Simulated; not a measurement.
A starting guess for Co5Ge7:

```
CELL_PARAMETERS angstrom
     -3.93470     3.93470     2.98420
      3.93470    -3.93470     2.98420
      3.93470     3.93470    -2.98420
ATOMIC_POSITIONS crystal
  Ge 0.27619 0.70577 0.00000
  Ge 0.27619 0.27619 0.57042
  Ge 0.70577 0.27619 0.00000
  Ge 0.70577 0.70577 0.42958
  Ge 0.08302 0.58302 0.50000
  Ge 0.58302 0.08302 0.50000
  Ge 0.09739 0.09739 0.00000
  Co 0.82238 0.57755 0.75517
  Co 0.06721 0.82238 0.24483
  Co 0.82238 0.06721 0.24483
  Co 0.57755 0.82238 0.75517
  Co 0.49710 0.49710 0.00000
```

Spin-polarised; directions of the starting spins, atom by atom: 0 0 0 0 0 0 0 ↑ ↑ ↑ ↑ ↑.

### Question
What pressure and largest force component does the unnamed program at the r²SCAN level (PAW) find here?

### Answer
-15.0 GPa and 0.27 eV/Å.

### Question
Cell and atoms are relaxed under the start's symmetry. What changes?

### Answer
The volume shrinks by 11.6 % and the energy changes by -98 meV/atom; space group I4mm. Structure at the end of this first relaxation, on a coarse k-mesh:
```
CELL_PARAMETERS angstrom
     -3.77044     3.77044     2.87168
      3.77044    -3.77044     2.87168
      3.77044     3.77044    -2.87168
ATOMIC_POSITIONS crystal
  Ge 0.28119 0.71146 0.00000
  Ge 0.28119 0.28119 0.56973
  Ge 0.71146 0.28119 0.00000
  Ge 0.71146 0.71146 0.43027
  Ge 0.07586 0.57586 0.50000
  Ge 0.57586 0.07586 0.50000
  Ge 0.10016 0.10016 0.00000
  Co 0.82023 0.57761 0.75738
  Co 0.06285 0.82023 0.24262
  Co 0.82023 0.06285 0.24262
  Co 0.57761 0.82023 0.75738
  Co 0.49589 0.49589 0.00000
```

The start of the workflow was typed in or built on a structure type; neither database checked (COD, Materials Project) lists it. Whether it is the stable phase at ambient conditions was not checked. Symmetry was held in the r²SCAN relaxation; whether a distortion lowers the energy is not shown. The workflow began spin-polarised and lost its moments.

Potentials: the earlier of the program's two PAW sets. The files were generated under PBE; for other functionals the program regenerates the frozen cores, and for LDA and PBEsol the local potential too.
